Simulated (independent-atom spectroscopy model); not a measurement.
**X-ray reflectivity of IrO₂ / Al₂O₃**

Calculated: specular X-ray reflectivity by Parratt recursion with Névot-Croce roughness and Henke factors; no beam divergence or background; θ is the grazing angle of incidence, not 2θ. Photon energy 17479.3 eV; layers from the top.

| layer | density (g/cm³) | thickness (nm) | roughness of its top (nm) |
| --- | --- | --- | --- |
| IrO₂ | 10.32 | 2.59 | 0.86 |
| Al₂O₃ | 3.95 | substrate | 0.72 |

(θ (°), log₁₀ R): (0.100, -0.05), (0.150, -0.61), (0.200, -1.08), (0.250, -1.42), (0.300, -1.73), (0.350, -2.04), (0.400, -2.35), (0.450, -2.68), (0.500, -3.04), (0.550, -3.43), (0.600, -3.86), (0.650, -4.35), (0.700, -4.94), (0.750, -5.72), (0.800, -7.15), (0.850, -6.84), (0.900, -6.46), (0.950, -6.43), (1.000, -6.54), (1.050, -6.73), (1.100, -6.99), (1.150, -7.29), (1.200, -7.63), (1.250, -8.01), (1.300, -8.42), (1.350, -8.85)

The reflectivity stays below one half from 0.15° on. Away from its ends the grid shows 1 minimum deeper than 0.02 in log₁₀ R, and log₁₀ R is -8.9 at 1.35°.
